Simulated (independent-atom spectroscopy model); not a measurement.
**Lu₅SbPd₂: ion backscattering**

Material: Lu₅SbPd₂, density 10.605 g/cm³ (from a DFT-relaxed cell). Calculated for a thin film: kinematic factor at the mean atomic weight, Rutherford cross section in the laboratory frame with L'Ecuyer screening, area = atoms × cross section. Energy loss, isotope splitting and nuclear resonances are left out, resolution is ideal, and atoms about as light as the ion give no peak.

Input settings:

```yaml
task: "rbs"
elements: ["Lu", "Sb", "Pd"]
counts: [5, 1, 2]
density: 10.605   # g/cm^3
ion: "He"
ion_energy: 2.3   # MeV
scattering_angle: 160   # deg
```

Conditions: 2.3 MeV ⁴He ions, scattering angle 160°.

| energy (keV) | assignment | relative intensity | kinematic factor | cross section (b/sr) |
| --- | --- | --- | --- | --- |
| 1988 | Pd | 16.9 | 0.8642 | 2.18 |
| 2025 | Sb | 10.4 | 0.8802 | 2.68 |
| 2105 | Lu | 100.0 | 0.9151 | 5.18 |

**Question.** How do the shares of the listed intensity compare with the atomic fractions?

**Answer.** Lu: 78.6 % of the intensity, 62.5 % of the atoms; Pd: 13.3 % of the intensity, 25.0 % of the atoms; Sb: 8.1 % of the intensity, 12.5 % of the atoms. The Rutherford cross section grows roughly as Z².
